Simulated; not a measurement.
Li3P:
```xyz
8
Lattice="4.2284 0.0000 0.0000 -2.1142 3.6619 0.0000 0.0000 0.0000 7.5571" Properties=species:S:1:pos:R:3 pbc="T T T"
Li     0.0000     0.0000     1.8893
Li     0.0000     0.0000     5.6678
Li     0.0000     2.4412     4.4155
Li     2.1142     1.2206     3.1416
Li     2.1142     1.2206     0.6369
Li     0.0000     2.4412     6.9202
P      0.0000     2.4412     1.8893
P      2.1142     1.2206     5.6678
```

Relaxed with r²SCAN. Special points in fractions of this cell's reciprocal vectors: Γ (0.000, 0.000, 0.000); M (0.500, 0.000, 0.000); K (0.333, 0.333, 0.000); A (0.000, 0.000, 0.500); L (0.500, 0.000, 0.500); H (0.333, 0.333, 0.500).

Question: List the band energies nearest the valence-band maximum at these points for plane-wave PAW r²SCAN.

Answer: In eV from the valence-band maximum; about four levels below and three above (degenerate sets whole), none deeper than 8.9 eV; points with the same levels are listed once.

| k | below | above |
|---|---|---|
| Γ | -0.42 -0.42 0.00 0.00 | 2.94 4.40 4.40 |
| M | -1.90 -1.72 -1.46 -0.85 | 2.40 3.32 4.39 |
| K | -2.64 -2.64 -1.49 -1.49 -1.48 | 1.10 6.03 6.15 6.15 |
| A | -0.21 -0.21 -0.21 -0.21 | 4.34 4.34 4.34 4.34 |
| L | -1.34 -1.34 -1.34 -1.34 | 2.40 2.40 4.93 4.93 |
| H | -2.32 -2.32 -1.23 -1.23 | 3.03 3.03 4.48 4.48 |

Space group P6_3/mmc. The workflow started from a Materials Project entry (that database holds measured and hypothetical structures alike); the Crystallography Open Database files this formula in space group No. 194, but the cells were not matched. Its standing as an ambient phase is unchecked. The cell was relaxed with r²SCAN under the symmetry of its start; whether a distortion lowers the energy is not shown.

Potentials: the later of the program's two PAW sets.
